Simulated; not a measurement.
Relaxed MgSe (rock salt):

```yaml
crystal:
  lattice:
    - [0.00000, 2.73608, 2.73608]
    - [2.73608, 0.00000, 2.73608]
    - [2.73608, 2.73608, 0.00000]
  atoms:
    - { symbol: Se, position: [0.00000, 0.00000, 0.00000] }
    - { symbol: Mg, position: [0.50000, 0.50000, 0.50000] }
```

These are r2SCAN (plane waves to 500 eV, PAW, scalar-relativistic) values and carry that method's errors. k mesh 8×8×8 (Γ-centred), Fermi-Dirac smearing 0.05 eV. MgSe was relaxed with its symmetry unable to fall.

One atom of the cell was then moved (with its periodic images), all else fixed, and the forces (eV/Å) came out as:

| atom | Fx | Fy | Fz |
|---|---|---|---|
| Se1 | 0.000 | 1.261 | 0.000 |
| Mg2 | 0.000 | -1.261 | 0.000 |

With two atoms only their relative shift counts; take Se1 as fixed.

Task: Which atom was moved, and by which vector (Å)?

Result: Mg2, by (0.00, 0.33, 0.00), 0.33 Å in all.

(For displaced atoms, the force is minus the slope of the energy, and its curvature is a force constant, which sets phonon frequencies.)
